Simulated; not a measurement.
Ga(MoS$_{2}$)$_{4}$, in the lowest of the structures calculated here: F-43m (No. 216), cF52; a = b = c = 9.665 Å, α = β = γ = 90.00°; Ga 4c (0.250, 0.250, 0.250); Mo 16e (0.853, 0.853, 0.853); S 16e (0.615, 0.615, 0.615); S 16e (0.114, 0.114, 0.114). Computed with PBEsol (plane waves to 420 eV, PAW, scalar-relativistic). Element references, the lowest calculated here: Mo (Im-3m), S (Fddd), Ga (Cmce).

**Question.** Give the formation energy of this F-43m form of Ga(MoS2)4 from the elements at the level PBEsol.

**Answer.** -0.87 eV/atom.

**Question.** Is it stable against the other phases calculated?

**Answer.** No: Ga(MoS2)4 → Ga + 4 MoS2 (MoS2 P6₃/mmc, Ga Cmce) releases 0.03 eV/atom.

Hull of the energies calculated here, no anion corrections, zero temperature, no zero-point energy; an uncalculated phase could lie lower. Values are rounded to 0.01 eV/atom. The compounds carry no spin polarisation. A magnetic state may lie lower.
